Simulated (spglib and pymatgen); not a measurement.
## InSe: one structure

Space group R3m, hexagonal axes (No. 160); a = b = 4.0467 Å, c = 25.8256 Å, α = β = 90.00°, γ = 120.00°

```json
[
 {"atom": "In", "site": "3a", "symmetry": "3m", "x": "0.0000", "y": "0.0000", "z": "0.1104"},
 {"atom": "In", "site": "3a", "symmetry": "3m", "x": "0.0000", "y": "0.0000", "z": "0.0018"},
 {"atom": "Se", "site": "3a", "symmetry": "3m", "x": "0.0000", "y": "0.0000", "z": "0.6197"},
 {"atom": "Se", "site": "3a", "symmetry": "3m", "x": "0.0000", "y": "0.0000", "z": "0.8258"}
]
```

Which reflections appear in the electron diffraction pattern down [011]?

one of each Friedel pair, out to 0.86 1/Å (kinematic intensities, thin crystal, no double diffraction; above 0.5 % of the strongest):

```csv
hkl,g (1/Å),d (Å),I (%)
0 1 -1,0.288,3.473,100
0 2 -2,0.576,1.736,25
3 -1 1,0.756,1.323,20
3 -2 2,0.759,1.318,15
300,0.856,1.168,64
3 -3 3,0.864,1.158,1.6
0 3 -3,0.864,1.158,1.6
```

Structure: Materials Project mp-22691, relaxed with DFT. (spglib and pymatgen; tolerance 0.01 Å.)
